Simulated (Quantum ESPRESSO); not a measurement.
```
CELL_PARAMETERS angstrom
      4.13470     0.00000     0.00000
      0.00000     4.13470     0.00000
      0.00000     0.00000     4.19703
ATOMIC_POSITIONS crystal
  Hf 0.50000 0.50000 0.50000
  Pb 0.00000 0.00000 0.00000
  O  0.00000 0.50000 0.50000
  O  0.50000 0.00000 0.50000
  O  0.50000 0.50000 0.00000
```
The cell was made here from a computed Materials Project entry: strained by +1 % along the cube axis and by -0.5 % across it, atoms relaxed (PBE without dispersion, pw.x of a modified build of Quantum ESPRESSO, symmetry kept). The parent is HfPbO3 in Pm-3m; whether this form has been observed was not checked. Stability against distortions was not tested. The run has no spin polarisation.

A lattice sum over point charges, one formal value an element (Hf +4, Pb +2, O -2), with no Sternheimer factor, costs far less than a self-consistent run. Taken along the main axis of each site's self-consistent tensor, it gives:

| site | V along that axis, point charges (a.u.) |
|---|---|
| Hf (atom 1) | 0.006 |
| Pb (atom 2) | 0.000 |
| O1 (atoms 3, 4) | 0.182 |
| O2 (atom 5) | 0.168 |

### Question
How do the values of the PAW reconstruction of the field gradient on a scalar-relativistic PBE ground state (Quantum ESPRESSO, JTH datasets) compare?

### Answer
| site | Vzz, PAW (a.u.) | PAW over point charges |
|---|---|---|
| Hf | 0.758 | 130 |
| Pb | 0.092 | – |
| O1 | -0.259 | -1.4 |
| O2 | -0.204 | -1.2 |
Along that axis the sign differs on O1, O2.  Cores are frozen. Against all-electron runs on small test molecules, this scheme's |Vzz| missed by −2 to +6 % on O. Hf, Pb had no test against all-electron runs. Spin–orbit coupling is left out, a limit on Hf, Pb.
